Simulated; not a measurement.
V (bcc (W type), Im-3m) at seven volumes, PBEsol (plane waves, PAW), scaled uniformly. One row is withheld.

| V (Å³/atom) | P (GPa) |
|---|---|
| 11.780 | 22.20 |
| 12.168 | 13.72 |
| 12.556 | 6.37 |
| 12.945 | 0.00 |
| 13.333 | -5.50 |
| 13.721 | ? |
| 14.110 | -14.38 |

Fit the shown pressures and predict the withheld one.

P = (3/2)B₀(x^(7/2) − x^(5/2))[1 + (3/4)(B′ − 4)(x − 1)] with x = (V₀/V)^(2/3). Least squares on the six rows gives V₀ = 12.945 Å³/atom, B₀ = 197 GPa, B′ = 3.81. At V = 13.721, x = 0.9619 and P = -10.26 GPa. The run itself gave -10.26 GPa.

The cell was relaxed with PBEsol under the symmetry of its start. The workflow began spin-polarised and lost its moments. The volume moved by 22 % from the start of the relaxation.

Potentials: the earlier of the program's two PAW sets. The files were generated under PBE; for other functionals the program regenerates the frozen cores, and for LDA and PBEsol the local potential too.
